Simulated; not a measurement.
A starting guess for MoW:

```xyz
4
Lattice="4.5312 0.0000 0.0000 0.0000 2.9993 0.0000 0.0000 0.0000 4.6254" Properties=species:S:1:pos:R:3 pbc="T T T"
Mo     1.1328     0.0000     3.7558
Mo     3.3984     0.0000     0.8696
W      1.1328     1.4996     1.4477
W      3.3984     1.4996     3.1776
```

What pressure and largest force component does PBE (plane waves, PAW) find here?

8.3 GPa and 1.38 eV/Å.

Cell and atoms are relaxed under the start's symmetry. What changes?

The volume grows by 1.6 % and the energy changes by -415 meV/atom; space group Pm-3m (from Pmma). Structure at the end of this first relaxation, on a coarse k-mesh:
```xyz
4
Lattice="4.4860 0.0000 0.0000 0.0000 3.1720 0.0000 0.0000 0.0000 4.4861" Properties=species:S:1:pos:R:3 pbc="T T T"
Mo     1.1215     0.0000     3.3646
Mo     3.3645     0.0000     1.1215
W      1.1215     1.5860     1.1215
W      3.3645     1.5860     3.3645
```

The start of the workflow was typed in or built on a structure type; neither database checked (COD, Materials Project) lists it. Its standing as an ambient phase is unchecked. Symmetry was held in the PBE relaxation; whether a distortion lowers the energy is not shown. No spin polarisation was allowed. Scalar-relativistic: spin–orbit coupling is off unless named, which matters more the heavier the elements.

Potentials: the earlier of the program's two PAW sets.
